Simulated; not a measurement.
SnO$_{2}$ (rutile, P4_2/mnm) at seven volumes, HSE06 (plane waves, PAW), shape and atoms relaxed at each. One row is withheld.

| V (Å³/atom) | P (GPa) | gap on the k-mesh (eV) |
|---|---|---|
| 10.931 | 24.54 | 4.10 |
| 11.292 | 14.89 | 3.68 |
| 11.652 | 6.78 | 3.29 |
| 12.012 | 0.01 | 2.93 |
| 12.373 | -5.61 | 2.61 |
| 12.733 | -10.18 | 2.33 |
| 13.094 | ? | ? |

Problem. Fit the shown pressures and predict the withheld one.

Solution. P = (3/2)B₀(x^(7/2) − x^(5/2))[1 + (3/4)(B′ − 4)(x − 1)] with x = (V₀/V)^(2/3). Least squares on the six rows gives V₀ = 12.015 Å³/atom, B₀ = 204 GPa, B′ = 5.11. At V = 13.094, x = 0.9443 and P = -14.09 GPa. The run itself gave -13.79 GPa.

Problem. Do the same for the gap.

Solution. A parabola in y = ln(V/V₀) gives E_g = 2.93 + (-11.2)y + (13)y² eV; at y = 0.0860 that is 2.07 eV. The run gave 2.09 eV.

The cell was relaxed with HSE06 under the symmetry of its start. Scalar-relativistic: spin–orbit coupling is off unless named, which matters more the heavier the elements.

Potentials: the earlier of the program's two PAW sets. The files were generated under PBE; for other functionals the program regenerates the frozen cores, and for LDA and PBEsol the local potential too.
